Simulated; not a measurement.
A starting guess for Zn$_{3}$GaNO$_{3}$:

```
CELL_PARAMETERS angstrom
      3.23475     0.00000     0.00000
     -1.61738     2.80138     0.00000
      0.00000     0.00000    10.40273
ATOMIC_POSITIONS crystal
  Ga 0.33333 0.66667 0.00000
  N  0.33333 0.66667 0.18804
  Zn 0.66667 0.33333 0.24743
  O  0.66667 0.33333 0.43808
  Zn 0.33333 0.66667 0.49828
  O  0.33333 0.66667 0.68894
  Zn 0.66667 0.33333 0.74914
  O  0.66667 0.33333 0.93979
```

Question: What pressure and largest force component does PBE in a plane-wave PAW code find here?

Answer: 7.1 GPa and 3.20 eV/Å.

Question: Cell and atoms are relaxed under the start's symmetry. What changes?

Answer: The volume grows by 5.4 % and the energy changes by -57 meV/atom; space group P3m1. Structure at the end of this first relaxation, on a coarse k-mesh:
```
CELL_PARAMETERS angstrom
      3.29668     0.00000     0.00000
     -1.64834     2.85500     0.00000
      0.00000     0.00000    10.55902
ATOMIC_POSITIONS crystal
  Ga 0.33333 0.66667 0.01348
  N  0.33333 0.66667 0.18789
  Zn 0.66667 0.33333 0.24508
  O  0.66667 0.33333 0.44383
  Zn 0.33333 0.66667 0.49176
  O  0.33333 0.66667 0.69118
  Zn 0.66667 0.33333 0.73715
  O  0.66667 0.33333 0.93933
```

The start of the workflow was typed in or built on a structure type; neither database checked (COD, Materials Project) lists it. Its standing as an ambient phase is unchecked. The cell was relaxed with PBE under the symmetry of its start; whether a distortion lowers the energy is not shown.

Potentials: the earlier of the program's two PAW sets.
